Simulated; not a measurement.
How far is this HfSi3O8 from the hull?

Theory: DFT PBE, scalar-relativistic, plane waves, PAW. Settings: cutoff 420 eV, Γ-centred meshes spaced at most about 0.3 Å⁻¹ (2π included), Gaussian smearing. No spin polarisation.

The zero of energy is the elements' standard structures at the same level (O₂ as a molecule); no fitted shifts are applied.

These are static total energies at zero pressure. Spin–orbit coupling, which can matter for Hf, is left out.

The competitors are the elements and 10 reference phases of this chemical system (from databases or known types, among them Hf2Si, Hf3Si2, Hf5Si3, HfO2, HfSi, HfSi2, HfSiO4, Si3O), relaxed at the same level; some compounds that the Crystallography Open Database lists (SiO3) aren't among them, so the margin is a lower bound.

The candidate was reached from: Hf/Si ordered on a cell of SiO2.

Space group P3m1 (No. 156). a = 5.468 Å, b = 5.468 Å, c = 9.315 Å, α = 90.00°, β = 90.00°, γ = 120.00°
```csv
atom,site,symmetry,x,y,z
Hf,1a,3m.,0.0000,0.0000,0.9271
Si,1c,3m.,0.6667,0.3333,0.4356
Si,1c,3m.,0.6667,0.3333,0.0887
Si,1a,3m.,0.0000,0.0000,0.5407
O,3d,.m.,0.3537,0.1769,0.0227
O,3d,.m.,0.8332,0.6663,0.4877
O,1a,3m.,0.0000,0.0000,0.7151
O,1c,3m.,0.6667,0.3333,0.2617
```

Question: Into what would it decompose?

Answer: Its formation energy is -2.844 eV/atom. The lowest competing mixture at this composition is this:

```csv
phase,space group,source,share of atoms,ΔE_f (eV/atom)
SiO2,I-42d (No. 122),COD,0.5000,-2.786
HfSiO4,I4_1/amd (No. 141),COD,0.5000,-3.138
```

The mixture lies at -2.962 eV/atom, and the candidate lies at least 118 meV/atom above it. The candidate matches no cell in the subsets of the Crystallography Open Database and the Materials Project at hand. Shaken at random and relaxed again it fell by 37 meV/atom, so it probably isn't a firm minimum.
